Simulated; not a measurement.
ZnGeP$_{2}$ (chalcopyrite)

```
CELL_PARAMETERS angstrom
     -2.71210     2.71210     5.35473
      2.71210    -2.71210     5.35473
      2.71210     2.71210    -5.35473
ATOMIC_POSITIONS crystal
  Zn 0.75000 0.25000 0.50000
  Zn 0.00000 0.00000 0.00000
  Ge 0.25000 0.75000 0.50000
  Ge 0.50000 0.50000 0.00000
  P  0.12667 0.12500 0.50167
  P  0.62333 0.62500 0.49833
  P  0.37500 0.87333 0.99833
  P  0.87500 0.37667 0.00167
```

The slice is a (001) plane (indices of the conventional cell) through the point (0.750, 0.250, 0.500) (fractional), spanned by u = [101] and v = [011] in vectors of this cell: u (5.42 Å) and v (5.42 Å, at 90° to u). It covers one period; positions are fractions (u, v).

These are PBEsol (plane waves to 420 eV, PAW, scalar-relativistic) values and carry that method's errors. k mesh 9×9×9. Near the nuclei the fields are pseudised (PAW); where an atom keeps semicore shells as valence, they peak there. Relaxed ZnGeP2 has the space group of a phase filed in the COD or a table of measured cells, and wasn't matched to it further. ZnGeP2 was relaxed with its symmetry unable to fall.

Three fields on this plane, each scaled to ten steps between its own extremes (0 low, 9 high; the total valence density on a logarithmic scale, the potential cut 8 eV below its top; x marks points blanked near nuclei; v = 0 in the bottom row):

Map A
```
|xxxx8653210013568xxx|
|xxxx8754321124578xxx|
|xxx987654333456789xx|
|98888776655556778888|
|66777787777777777776|
|45567788999998887655|
|33456789xxxxx9876543|
|1124579xxxxxxx976432|
|0013579xxxxxxx975321|
|0013579xxxxxxx975310|
|0123579xxxxxxx975310|
|1234679xxxxxxx975421|
|33456789xxxxx9876543|
|45567888999998877655|
|66777777777777877776|
|98888776555566778888|
|xxx987654333456789xx|
|xxxx8754211234578xxx|
|xxxx8653100123568xxx|
|xxxx9643100013469xxx|
```

Map B
```
|xxxx5432100000124xxx|
|xxxx7754210000135xxx|
|xxx899853100012578xx|
|44579986421002479975|
|32357886532113589974|
|11124566543334688853|
|10012345xxxxx5666542|
|0000013xxxxxxx554321|
|0000013xxxxxxx432110|
|0000123xxxxxxx321000|
|0011234xxxxxxx310000|
|0123455xxxxxxx310000|
|12456665xxxxx5432100|
|13588864333456654211|
|34799853112356887532|
|45799742001246899754|
|xxx875210001358998xx|
|xxxx5310000124577xxx|
|xxxx4210000012345xxx|
|xxxx4311000001134xxx|
```

Map C
```
|xxxx0001111122211xxx|
|xxxx0000011233332xxx|
|xxx111100112455421xx|
|01223210002345543100|
|01344310013444332100|
|12355311369973111100|
|12355435xxxxx5100001|
|1234447xxxxxxx300001|
|1122349xxxxxxx610111|
|1111239xxxxxxx932111|
|1111016xxxxxxx943221|
|1100003xxxxxxx744432|
|11000015xxxxx5345532|
|10011113799731135532|
|00012334443100134431|
|00013455432000123221|
|xxx124554211001111xx|
|xxxx2333321100000xxx|
|xxxx1122211111000xxx|
|xxxx0011111111100xxx|
```

Question: Assign the maps to these fields: density of the lowest conduction band (whole band as if filled, smooth part); density of the highest valence band (whole band, smooth part); valence electron density.

Answer: A is the valence electron density; B is the density of the highest valence band (whole band, smooth part); C is the density of the lowest conduction band (whole band as if filled, smooth part).
